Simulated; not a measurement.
A starting guess for CdIn2O4:

```xyz
14
Lattice="0.0000 4.4019 4.4019 4.4019 0.0000 4.4019 4.4019 4.4019 0.0000" Properties=species:S:1:pos:R:3 pbc="T T T"
In     5.5024     5.5024     5.5024
In     5.5024     3.3014     3.3014
In     3.3014     5.5024     3.3014
In     3.3014     3.3014     5.5024
Cd     2.2009     2.2009     2.2009
Cd     0.0000     0.0000     0.0000
O      7.5942     7.5942     7.5942
O      7.5942     5.6115     5.6115
O      5.6115     7.5942     5.6115
O      5.6115     5.6115     7.5942
O      3.4106     3.4106     3.4106
O      3.4106     5.3932     5.3932
O      5.3932     3.4106     5.3932
O      5.3932     5.3932     3.4106
```

Question: What pressure and largest force component does r²SCAN (plane waves, PAW) find here?

Answer: 27.1 GPa and 0.25 eV/Å.

Question: Cell and atoms are relaxed under the start's symmetry. What changes?

Answer: The volume grows by 14.1 % and the energy changes by -128 meV/atom; space group Fd-3m. Structure at the end of this first relaxation, on a coarse k-mesh:
```xyz
14
Lattice="0.0000 4.6000 4.6000 4.6000 0.0000 4.6000 4.6000 4.6000 0.0000" Properties=species:S:1:pos:R:3 pbc="T T T"
In     5.7500     5.7500     5.7500
In     5.7500     3.4500     3.4500
In     3.4500     5.7500     3.4500
In     3.4500     3.4500     5.7500
Cd     2.3000     2.3000     2.3000
Cd     0.0000     0.0000     0.0000
O      7.9293     7.9293     7.9293
O      7.9293     5.8707     5.8707
O      5.8707     7.9293     5.8707
O      5.8707     5.8707     7.9293
O      3.5707     3.5707     3.5707
O      3.5707     5.6293     5.6293
O      5.6293     3.5707     5.6293
O      5.6293     5.6293     3.5707
```

The cell was relaxed with r²SCAN under the symmetry of its start.

Potentials: the later of the program's two PAW sets.
